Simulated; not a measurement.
Input:

Input:
```yaml
crystal:
  lattice:
    - [0.0, 3.3235277122, 3.3235277122]
    - [3.3235277122, 0.0, 3.3235277122]
    - [3.3235277122, 3.3235277122, 0.0]
  atoms:
    - { symbol: Ba, position: [0.0, 0.0, 0.0] }
    - { symbol: Se, position: [0.5, 0.5, 0.5] }
kpoints:
  mp_grid: { grid: [7, 7, 7] }
hamiltonian:
  xc: r2scan
  pseudopotentials: { kind: paw }
scf:
  occupations: { method: fixed }
checkpoint: { read: static.run }
output: { write_density: true, elf: true, volumetric_format: npy }
```

Output (shortened):

```
Pseudopotential: Ba, paw, valence charge 10
Pseudopotential: Se, paw, valence charge 16
Functional definition: r2SCAN
Crystal: 2 atoms, lattice volume = 73.422 Å³
Basis set: ecut = 500 eV, 1837 PW (Γ), exchange–correlation on 144×144×144 points (64 copies of the dense FFT grid, shifted against one another)
Bands: 17, of which v1, the nominal top of the filled ones, is band 13 counted from 1 (12 counted from 0)
Symmetry: 48 space group operations
Space group: Fm-3m (ITA 225), of the structure as read, at distance tolerance 4.2e-5 Å
k-points: 20 of 343
Stability of the state it starts from, as read at its close in the unpolarized treatment …
iter 1 solved again at ethr=1.01e-6 eV; its pass at ethr=3.10e-3 eV (dr2=2.63e-4 eV) is discarded
SCF iter   1: F=—  HF=-11447.363714 eV  |F-HF|=—  |Δ(HF+E_count)|=         —  Δρ=1.21e-6  dr2=2.01e-9  dr2_τ=1.25e-10  ethr=1.01e-6  ⟨swp⟩=2.7  Hψ=2486  notcnv=0  defer=35
preconditioner: auto → none
SCF iter   2: F=—  HF=-11447.363714 eV  |F-HF|=—  |Δ(HF+E_count)|=   2.70e-8  Δρ=9.88e-7  dr2=1.54e-9  dr2_τ=1.57e-10  ethr=7.71e-12  ⟨swp⟩=8.2  Hψ=2170  notcnv=0
SCF iter   3: F=-11447.363714 eV  HF=-11447.363714 eV  |F-HF|=3.20e-10  |Δ(HF+E_count)|=  4.97e-10  Δρ=5.10e-7  dr2=3.77e-10  dr2_τ=2.46e-11  ethr=5.91e-12  ⟨swp⟩=1.0  Hψ=849  notcnv=0
SCF 1 converged in 3 iterations: F = -11447.363714 eV  dr2 = 3.77e-10
SCF converged after 3 iterations
Free energy (F): -11447.363714 eV
Harris-Foulkes:  -11447.363714 eV  (|F-HF|=3.20e-10)
Internal energy: -11447.363714 eV  (E = F + TS)
E sigma→0 (E₀):  -11447.363714 eV
Fermi energy:    5.959096 eV
--- Per-component energies (eV) ---
  E_band       = -458.246864
  E_kinetic    = 288.518133
  E_local      = -3094.090070  (includes V_loc(G=0)·N_el)
  E_nonlocal   = -540.421685
  E_hartree    = 1479.105103
  E_xc         = -256.880381
  E_vxc        = -255.092160  (∫ρ·V_xc dr)
  E_paw        = -7176.241612  (= ΣΔE_a)
  E_vpaw       = 172.236687  (= ΣTr[D̂ρ^β])
  E_aug_tail   = -0.000209  (compensation charges beyond the density's cutoff)
  E_vtau       = 12.392176  (kinetic-family band-sum trace: ∫τ·v_τ [+ j·A + Jᵃ·Aᵃ] dr)
  E_ewald      = -2145.658639
  E_core_change = -1.694354  (= ΣΔE_core)
  E_smearing   =  0.000000  (= −TS)
  E_closure    =  0.000000  (closes the sum)
  Σ components = -11447.363714   (vs F -11447.363714, Δ=0.00e0)
  [band-id]    e_kinetic+e_local+e_nonlocal+2·e_hartree+e_vxc+e_vpaw+e_augmentation_tail+e_vtau = -458.246923   (vs E_band -458.246864, Δ=-5.83e-5)
--- Band table (eV; the first three rows and the last of 20) ---
  k-point 0: bands = ["-40.0770", "-40.0770", "-40.0731", "-40.0731", "-40.0731", "-21.1796", "-5.8803", "-5.8803", "-5.8803", "-5.1667", "5.9591", "5.9591", "5.9591", "9.6380", "10.0175", "10.0175", "10.0175"]
  k-point 1: bands = ["-40.0770", "-40.0770", "-40.0731", "-40.0731", "-40.0731", "-21.1742", "-6.1881", "-5.8844", "-5.8844", "-4.8343", "5.4468", "5.7194", "5.7194", "9.9706", "10.2915", "10.2915", "10.4466"]
  k-point 2: bands = ["-40.0770", "-40.0770", "-40.0731", "-40.0731", "-40.0731", "-21.1622", "-6.5840", "-5.8934", "-5.8934", "-4.3805", "4.6205", "5.2825", "5.2825", "10.2534", "11.0413", "11.0413", "11.8505"]
  k-point 19: bands = ["-40.0770", "-40.0770", "-40.0731", "-40.0731", "-40.0731", "-21.1430", "-6.4043", "-6.1311", "-6.0294", "-4.5630", "4.8301", "5.3119", "5.3145", "10.0594", "10.9268", "12.3851", "12.9773"]
```

Cost: around 4 core-seconds (rough) on shared cores.

The r²SCAN relaxation kept the symmetry of its start; phonons on a q-mesh show no instability. Spin–orbit coupling is left out wherever it is not named.

Potentials: the later of the program's two PAW sets.

The program is a plane-wave DFT code.
